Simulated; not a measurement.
**CmRh (CrB-type structure)**

The computed numbers are results of PBE, scalar-relativistic (collinear spin) in a plane-wave PAW code at 420 eV, Γ-centred 10×10×8 mesh, 0.05 eV Gaussian smearing; PAW files: the program's generated set soft_2.

```yaml
crystal:
  lattice:
    - [1.93520, -5.43417, 0.00000]
    - [1.93520, 5.43417, 0.00000]
    - [0.00000, 0.00000, 4.16616]
  atoms:
    - { symbol: Cm, position: [0.85877, 0.14123, 0.25000] }
    - { symbol: Cm, position: [0.14123, 0.85877, 0.75000] }
    - { symbol: Rh, position: [0.58753, 0.41247, 0.25000] }
    - { symbol: Rh, position: [0.41247, 0.58753, 0.75000] }
```

The cell came from substitution into a structure type; no database entry of this phase was matched, which doesn't show that none exists.

The geometry is fixed. Moments are started on Cm in several ways. Signs follow the order of those atoms. q is the propagation vector of an order in a doubled cell, in units of this cell's reciprocal vectors; doubled cells take an equivalent mesh or are counted from a ferromagnetic run in the same cell, unless said otherwise. Energies count from the first row, the state in which the cell was relaxed.

The starts:
- ferromagnetic
- no spin polarisation
- antiferromagnetic in the cell, signs +-
- antiparallel, q = (0, 0, 1/2), signs ++--
- antiparallel, q = (0, 1/2, 0), signs ++--

**Question.** Which start ends lowest?

**Answer.** Lowest: antiparallel, q = (0, 1/2, 0), signs ++--.

| start | largest typed moment (μB) | ΔE (meV/atom) | gap on the mesh (eV) | P (GPa) | final spin moments (μB) |
| --- | --- | --- | --- | --- | --- |
| ferromagnetic | 7.30 | 0.0 | metal | 0.0 | Cm 6.64 |
| no spin polarisation | 0.00 | 2382.1 | metal | -11.2 | none |
| antiferromagnetic in the cell, signs +- | 7.00 | -11.0 | metal | -0.3 | Cm 6.62, -6.62 |
| antiparallel, q = (0, 0, 1/2), signs ++-- | 7.00 | -10.3 | metal | -0.3 | Cm 6.63, -6.63 |
| antiparallel, q = (0, 1/2, 0), signs ++-- | 7.00 | -12.7 | metal | -0.3 | Cm 6.63, -6.63 |

The next distinct energy lies only 1.7 meV/atom above the lowest at one geometry; relaxing each state, or a finer mesh, could change the order.

The program noted a lower state or an instability beside: ferromagnetic. The lower rows of the table may be what it saw.

The atoms aren't at rest in: no spin polarisation (forces up to 0.47 eV/Å), so relaxing would lower that row.

The row without spin polarisation prices the pairing of the open shell's electrons, not a magnetic ordering energy.

Only orders that fit these small cells were tried, so the real crystal's order may be another.

Without a U the 5f levels of Cm lie too near the Fermi level, so their share of the states there, and what hangs on it, is overstated. Scalar-relativistic only: spin–orbit splittings of the heavy atoms' levels are missing. Site moments are of spin, integrated over atomic spheres.

A lower state of the open shells can't be excluded.

Wall time of the runs, where recorded: PBE fixed-volume relaxation (4 atoms), 1.7 min; PBE single point (5 runs, 4 to 8 atoms), 23 s to 5.5 min each. They ran on 2 threads (processor not recorded). Each time covers all that its run computed. The program was a development build.
